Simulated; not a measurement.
The cell below belongs to a search over invented structures; it isn't taken from experiment.

Input and command of a plane-wave DFT calculation:

```yaml
crystal:
  lattice:
    - [3.39212151, 1.95844226, 3.55301921]
    - [-3.39212151, 1.95844226, 3.55301921]
    - [0.0, -3.91688453, 3.55301921]
  atoms:
    - { symbol: Tm, position: [0.70869225, 0.31352246, 0.70869225] }
    - { symbol: Tm, position: [0.70869225, 0.70869225, 0.31352246] }
    - { symbol: Tm, position: [0.31352246, 0.70869225, 0.70869225] }
    - { symbol: Tm, position: [0.40466707, 0.40466707, 0.40466707] }
    - { symbol: O, position: [0.0087583, 0.62098618, 0.0087583] }
    - { symbol: O, position: [0.0087583, 0.0087583, 0.62098618] }
    - { symbol: O, position: [0.62098618, 0.0087583, 0.0087583] }
    - { symbol: O, position: [0.67336695, 0.67336695, 0.67336695] }
basis:
  ecutwfc: 690
kpoints:
  mp_grid: { grid: [3, 3, 3] }
hamiltonian:
  xc: pbe
  pseudopotentials:
    kind: paw
    paw: { Tm: "pseudopotentials/pbe/nc/lanthanide_3plus/Tm.nc.paw" }
scf:
  occupations: { method: gaussian, width: 0.2 }
  lower_state_search: "off"
output:
  forces: true
  stress: true
  eigenvalues: true
relax:
  adjacent_minimum: "off"
  f_tol: 0.08
  max_steps: 16
  cell: { stress_tol: 0.8 }
```

```bash
dft run input.yaml --threads 1 --pin off --max-ram 2816MiB --backend cpu --events-out ev --progress --plain --runs-dir out
```

Processor: Arm Neoverse V2, 1 thread, on a host shared with other jobs.

**Question.** How long does it run, and how much memory does it take?

**Answer.** About 110 s, peak memory 0.41 GiB. It solves 42 bands at 6 k points (after reduction by symmetry) with about 5965 plane waves (on the last cell), in 139 SCF iterations over 15 ionic steps.

With its 4f electrons in the core of a norm-conserving potential, the lanthanide is trivalent by construction, without f bands, f moments or other valences.
